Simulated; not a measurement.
**Stress against strain in Cd**

```yaml
crystal:
  lattice:
    - [2.97887, 0.00000, 0.00000]
    - [-1.48944, 2.57978, 0.00000]
    - [0.00000, 0.00000, 5.61765]
  atoms:
    - { symbol: Cd, position: [0.33333, 0.66667, 0.25000] }
    - { symbol: Cd, position: [0.66667, 0.33333, 0.75000] }
```

Atom numbers follow the list: Cd1, Cd2.

The cell is COD entry 9008490, as deposited and not checked against the literature; nothing was relaxed.

The calculation used an electronic-structure code, DFT, PBEsol, all-electron LAPW, scalar-relativistic.

Numerical set-up: a Γ-centred 16×16×7 k mesh, Fermi–Dirac smearing of 0.05 eV, basis error target 1 meV/atom, no spin polarisation.

The strain is applied along the Cartesian axes of the cell as listed (the other components stay zero). Fractional coordinates are held (clamped ions).

σ is the change of stress from the unstrained cell, whose pressure is -1.56 GPa (positive in compression); in σ tension is positive, so slopes are stress–strain coefficients at that pressure. In a metal the k mesh adds noise.

Only quantities that a quadratic follows smoothly over the whole series are listed; rougher ones are left out.

```
εxx = εyy  σzz (GPa)  σxx (GPa)
  -0.0200      -1.43      -3.58
  -0.0100      -0.76      -1.60
   0.0000       0.00       0.00
   0.0200       1.40       2.31
```

Task: Fit the series and read off the stiffness at zero strain.

Result: Least-squares fits y = p0 + p1 x + p2 x² to the rows give σzz (GPa): p1 = 71.1, p2 = 6.8; σxx (GPa): p1 = 147, p2 = -1600. So C13 + C23 = 71 GPa and C11 + C12 = 147 GPa, for these axes.

Task: One run, at εxx = εyy = 0.0100, is withheld. Predict its row.

Result: The fits give 0.69, 1.32; the run gave 0.74, 1.30.

Run times: 5 timed runs behind this (inputs of 2 atoms) took 29 to 34 s of wall time each (median 30 s), on one thread of Arm Neoverse V2. Launch command: `dft run input.yaml --threads 1 --pin off --max-ram 3072MiB --backend cpu --events-out ev --progress --plain --runs-dir out`. The hosts were shared with other jobs. The program was a development build.
